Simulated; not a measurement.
# InPt3: stiffness from a series of strains

```xyz
4
Lattice="3.9880 0.0000 0.0000 0.0000 3.9880 0.0000 0.0000 0.0000 3.9880" Properties=species:S:1:pos:R:3 pbc="T T T"
In    0.0000    0.0000    0.0000
Pt    1.9940    1.9940    0.0000
Pt    0.0000    1.9940    1.9940
Pt    1.9940    0.0000    1.9940
```

Atoms are numbered in the order listed.

The cell is COD entry 9009698, as deposited and not checked against the literature; nothing was relaxed.

Spin polarisation is left out, and whether a magnetic state lies lower isn't shown here.

No spin–orbit coupling, which matters for the heavy atoms here.

These are results of DFT, PBEsol, all-electron LAPW, scalar-relativistic, not measurements.

The runs use a Γ-centred 10×10×10 k mesh, Fermi–Dirac smearing of 0.05 eV, basis error target 0.5 meV/atom, no spin polarisation.

The strain is applied along the Cartesian axes of the cell as listed (the other components stay zero). Fractional coordinates are held (clamped ions).

σ is the change of stress from the unstrained cell, whose pressure is 0.84 GPa (positive in compression); in σ tension is positive, so slopes are stress–strain coefficients at that pressure. In a metal the k mesh adds noise.

Only quantities that a quadratic follows smoothly over the whole series are listed; rougher ones are left out.

```tsv
εxx = εyy	σzz (GPa)	σxx (GPa)
-0.0200	-8.53	-11.49
-0.0100	-4.04	-5.40
0.0000	0.00	0.00
0.0200	7.00	8.87
```

Q: Fit the series and read off the stiffness at zero strain.

A: Least-squares fits y = p0 + p1 x + p2 x² to the rows give σzz (GPa): p1 = 388, p2 = -1900; σxx (GPa): p1 = 509, p2 = -3300. So 2 C12 = 388 GPa and C11 + C12 = 509 GPa.

Q: One run, at εxx = εyy = 0.0100, is withheld. Predict its row.

A: The fits give 3.70, 4.77; the run gave 3.66, 4.74.

Timing: 5 timed runs behind this (inputs of 4 atoms) took 2.8 to 3.1 min of wall time each (median 3 min), on one thread of Arm Neoverse V2 or Intel Xeon 6975P-C (Granite Rapids). Launch command: `dft run input.yaml --threads 1 --pin off --max-ram 4096MiB --backend cpu --events-out ev --progress --plain --runs-dir out`. The hosts were shared, and the program was a development build.
